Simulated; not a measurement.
ScF₃ (ReO3 type, Pm-3m) at seven volumes, the unnamed program at the r²SCAN level (PAW), scaled uniformly. One row is withheld.

```tsv
V (Å³/atom)	P (GPa)	gap on the k-mesh (eV)
14.894	11.41	7.54
15.384	6.98	7.36
15.875	3.21	7.18
16.366	0.00	7.01
16.857	-2.72	6.84
17.348	?	?
17.839	-7.02	6.52
```

Task: Fit the shown pressures and predict the withheld one.

Result: P = (3/2)B₀(x^(7/2) − x^(5/2))[1 + (3/4)(B′ − 4)(x − 1)] with x = (V₀/V)^(2/3). Least squares on the six rows gives V₀ = 16.367 Å³/atom, B₀ = 98.4 GPa, B′ = 4.38. At V = 17.348, x = 0.9619 and P = -5.04 GPa. The run itself gave -5.05 GPa.

Task: Do the same for the gap.

Result: A parabola in y = ln(V/V₀) gives E_g = 7.01 + (-5.7)y + (0)y² eV; at y = 0.0582 that is 6.68 eV. The run gave 6.68 eV.

The workflow started from an entry of the Crystallography Open Database (COD, 300 K), which files this formula under 4 space groups. Whether it is the stable phase at ambient conditions was not checked. Symmetry was held in the r²SCAN relaxation; its stability against distortions is not shown here. The run is not spin-polarised.

Potentials: the later of the program's two PAW sets.
